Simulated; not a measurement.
ReW (CsCl type, space group No. 221), DFT-PBEsol with PAW potentials, all energies at zero smearing, with the estimated change up to a 700 eV cutoff added, with one set of potentials and settings (totals compare only within such a set). Cell of 2 atoms (1 W, 1 Re): -20995.759 eV.

```tsv
element	reference phase	E (eV/atom)
W	Im-3m, 1 atoms in the cell	-10257.5790
Re	P6_3/mmc, 4 atoms in the cell	-10738.3805
```

Formation energy per atom, worked out: (-20995.759 − 1×(-10257.5790) − 1×(-10738.3805))/2 = 0.100 eV/atom (10 kJ per mol of atoms), at 0 K, without zero-point energy or fitted corrections.

Space group Pm-3m (CsCl type). The cell is a constructed one: a structure type filled with these elements; neither database checked (COD, Materials Project) lists it. Whether it is the stable phase at ambient conditions was not checked. The cell was relaxed with PBEsol under the symmetry of its start; of distortions, only those at the zone centre were tested. No spin polarisation was allowed. The references are the lowest solids computed at this level, not always the standard phases. Spin–orbit coupling is left out wherever it is not named.

Potentials: the earlier of the program's two PAW sets. The files were generated under PBE; for other functionals the program regenerates the frozen cores, and for LDA and PBEsol the local potential too.
